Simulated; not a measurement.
TeO₂:
```
CELL_PARAMETERS angstrom
      4.29518     0.00000     0.00000
      0.00000     4.94037     0.00000
      0.00000     0.00000     8.56497
ATOMIC_POSITIONS crystal
  Te 0.36278 0.02828 0.60159
  Te 0.13722 0.97172 0.10159
  Te 0.86278 0.47172 0.39841
  Te 0.63722 0.52828 0.89841
  O  0.77801 0.14046 0.54006
  O  0.72199 0.85954 0.04006
  O  0.27801 0.35954 0.45994
  O  0.22199 0.64046 0.95994
  O  0.18055 0.77099 0.28528
  O  0.31945 0.22901 0.78528
  O  0.68055 0.72901 0.71472
  O  0.81945 0.27099 0.21472
```

Relaxed with PBEsol.

Task: Give the optical modes at the zone centre with their infrared activity from DFPT, DFT-PBEsol with PAW potentials.

Result: Transverse frequencies, without the LO–TO term; a row sums one degenerate level.

```
ω (cm⁻¹)  degeneracy  IR ((D/Å)²/amu)     activity  symmetry
--------  ----------  ---------------  -----------  --------
56                 1             0.00  IR-inactive         A
85                 1             5.19           IR        B1
102                1             0.56           IR        B2
115                1             0.00  IR-inactive         A
130                1             2.30           IR        B3
137                1             0.08           IR        B1
143                1             0.81           IR        B3
156                1             0.06           IR        B2
157                1             0.00  IR-inactive         A
173                1             0.00  IR-inactive         A
178                1            12.32           IR        B2
196                1             0.19           IR        B1
202                1             5.31           IR        B3
209                1             0.00  IR-inactive         A
266                1             1.21           IR        B2
275                1            14.04           IR        B1
285                1            20.20           IR        B3
293                1             0.00  IR-inactive         A
294                1            17.71           IR        B2
298                1             0.09           IR        B3
346                1             4.15           IR        B1
408                1             0.00  IR-inactive         A
412                1            34.48           IR        B3
417                1            60.00           IR        B1
500                1            22.36           IR        B2
559                1             0.00  IR-inactive         A
570                1            38.12           IR        B3
628                1            32.93           IR        B1
641                1             0.00  IR-inactive         A
661                1            16.20           IR        B2
686                1             9.65           IR        B2
735                1            10.55           IR        B1
776                1             0.18           IR        B3
```

Task: How high does the top mode go among those that the LO–TO term moves?

Result: 680 cm⁻¹ for q along x, 737 cm⁻¹ for q along y, 781 cm⁻¹ for q along z.

Space group P2_12_12_1. The workflow started from a Materials Project entry (that database holds measured and hypothetical structures alike); the Crystallography Open Database files this formula in space group No. 19, but the cells were not matched. Whether it is the stable phase at ambient conditions was not checked. Symmetry was held in the PBEsol relaxation; its stability against distortions is not shown here. Spin–orbit coupling is left out wherever it is not named.

Potentials: the earlier of the program's two PAW sets. The files were generated under PBE; for other functionals the program regenerates the frozen cores, and for LDA and PBEsol the local potential too.
